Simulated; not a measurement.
With PBE (plane waves, PAW), RuRhN₂ in the trigonal phase (R-3m; Ru on 3b, Rh on 3a, N on 6c) relaxes to a = 2.806 Å, c = 19.243 Å. Ru has 6 nearest neighbours from 2.06 Å (octahedral); Rh has 2 nearest neighbours from 1.93 Å (linear). Its formation energy from the elements is 0.48 eV/atom, with no fitted shifts.

Electronic character: metallic (no gap). The magnetic state found is non-magnetic (starting moments vanished).

The start of the workflow was typed in or built on a structure type; neither database checked (COD, Materials Project) lists it. Whether it is the stable phase at ambient conditions was not checked. The PBE relaxation kept the symmetry of its start; whether a distortion lowers the energy is not shown. The workflow began spin-polarised and lost its moments. Its formation energy is positive at this level, so the cell may be metastable or incomplete. The references are the lowest solids computed at this level, not always the standard phases (solids in place of the gases). Scalar-relativistic: spin–orbit coupling is off unless named, which matters more the heavier the elements.

Potentials: the earlier of the program's two PAW sets.
